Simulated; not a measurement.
Input:

Co$_{3}$O$_{4}$:
```
CELL_PARAMETERS angstrom
      0.00000     4.02085     4.02085
      4.02085     0.00000     4.02085
      4.02085     4.02085     0.00000
ATOMIC_POSITIONS crystal
  Co 0.87500 0.37500 0.37500
  Co 0.37500 0.87500 0.37500
  Co 0.37500 0.37500 0.87500
  Co 0.75000 0.75000 0.75000
  Co 0.00000 0.00000 0.00000
  Co 0.37500 0.37500 0.37500
  O  0.61170 0.61170 0.61170
  O  0.13830 0.13830 0.13830
  O  0.13830 0.13830 0.58510
  O  0.61170 0.61170 0.16490
  O  0.61170 0.16490 0.61170
  O  0.13830 0.58510 0.13830
  O  0.16490 0.61170 0.61170
  O  0.58510 0.13830 0.13830
```
The run is spin-polarised; directions of the spins, atom by atom: 0 0 0 ↓ ↑ 0 0 0 0 0 0 0 0 0.

This is the r²SCAN-relaxed structure.

Problem. All from r²SCAN (plane waves, PAW), unless another level is named. Give the formation energy from the elements (no fitted shifts).

Solution. -1.34 eV/atom.

Problem. Predict the band gap.

Solution. 1.09 eV (direct).

Problem. What about the valence-band maximum?

Solution. at X.

Space group Fd-3m. The first step of the workflow began from a Materials Project structure, measured or hypothetical; the Crystallography Open Database files this formula in space group No. 227, but the cells were not matched. Whether it is the stable phase at ambient conditions was not checked. The r²SCAN relaxation kept the symmetry of its start, as lowered by the spin order; its stability against distortions is not shown here. Magnetic state: antiferromagnetic, chosen from 2 collinear starts compared on coarse meshes (ties went to the first, and starts can fall back to one state), not a proven ground state. Other orbital occupations within this spin state were not tried. No Hubbard U is applied. The references are the lowest solids computed at this level, not always the standard phases (solids in place of the gases).

Potentials: the later of the program's two PAW sets.
